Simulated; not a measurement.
Structure search for Ni2Pt

Level of theory: DFT PBE, scalar-relativistic, plane waves, PAW. All cells share a 420 eV cutoff and Γ-centred k meshes spaced at most about 0.3 Å⁻¹ (about 0.25 or finer for metals, 2π included). Spin is collinear.

Energies over the elements count from the elements' standard structures at the same level, with no fitted energy shifts.

All energies are static (0 K, no zero-point motion). Only the structures computed here compete, so a lower one can exist. Spin–orbit coupling, which can matter for Pt, is left out. The magnetic state reached may not be the lowest.

Invented guesses were relaxed alike, and ends that match in structure, energy and magnetic state were merged. ΔE counts from the first row. Coordination counts all near atoms (those within 1.25 times the shortest distance at each site; a plus sign parts nearer from farther groups). The ends were matched against large subsets of the Crystallography Open Database and the Materials Project, so a missing match doesn't prove that a structure is unreported.

| # | reached from | type and space group | atoms | Å³/atom | coordination | ΔE (meV/atom) | gap on mesh (eV) | moments | in databases | checks |
| --- | --- | --- | --- | --- | --- | --- | --- | --- | --- | --- |
| 1 | Ni and Pt ordered on fcc sites | P-3m1 (No. 164) | 3 | 12.8 | Ni 12, Pt 12 | 0 | 0.00 | parallel, 0.8 μB | no match | no imaginary mode at Γ (other wave vectors untested) |
| 2 | Ni and Pt ordered on hcp sites | P6_3/mmc (No. 194) | 6 | 12.9 | Ni 12, Pt 12 | 37 | 0.00 | parallel, 0.8 μB | no match | - |
| 3 | fluorite type (Fm-3m) | fluorite, Fm-3m (No. 225) | 3 | 15.5 | Ni 4+6, Pt 8 | 427 | 0.00 | parallel, 0.8 μB | no match | - |

The lowest: Space group P-3m1 (No. 164), trigonal, a = 2.665 Å, c = 6.262 Å. Around Ni lie 3 Ni at 2.45 Å, 3 Pt at 2.66 Å and 6 Ni at 2.67 Å; around Pt lie 6 Ni at 2.66 Å and 6 Pt at 2.67 Å. Its energy over the elements is 0.00 eV/atom. The formation energy is too near zero to say whether this cell lies below the elements. An observed structure of this formula, if there is one, may be missing.

```
Ni Pt
1.0
     2.66534    0.00000    0.00000
    -1.33267    2.30825    0.00000
     0.00000    0.00000    6.26161
Ni Pt
2 1
Direct
  0.66667 0.33333 0.84738
  0.33333 0.66667 0.15262
  0.00000 0.00000 0.50000
```

The second: Space group P6_3/mmc (No. 194), hexagonal, a = 2.670 Å, c = 12.522 Å. Ni is surrounded by 3 Ni at 2.45 Å, 3 Pt at 2.67 Å and 6 Ni at 2.67 Å; around Pt lie 6 Ni at 2.67 Å and 6 Pt at 2.67 Å. Counting all near atoms, the first and the second both have Ni 12, Pt 12. Shaken at random and relaxed again, row 1 came back. Cells without such a test can be saddle points.

```
Ni Pt
1.0
     2.67027    0.00000    0.00000
    -1.33514    2.31252    0.00000
     0.00000    0.00000   12.52248
Ni Pt
4 2
Cartesian
  0.0000 1.5417 0.9543
  0.0000 1.5417 5.3070
  1.3351 0.7708 11.5682
  1.3351 0.7708 7.2155
  0.0000 1.5417 9.3919
  1.3351 0.7708 3.1306
```

Some candidate types were left out of the draw beforehand, so a known form may be missing.
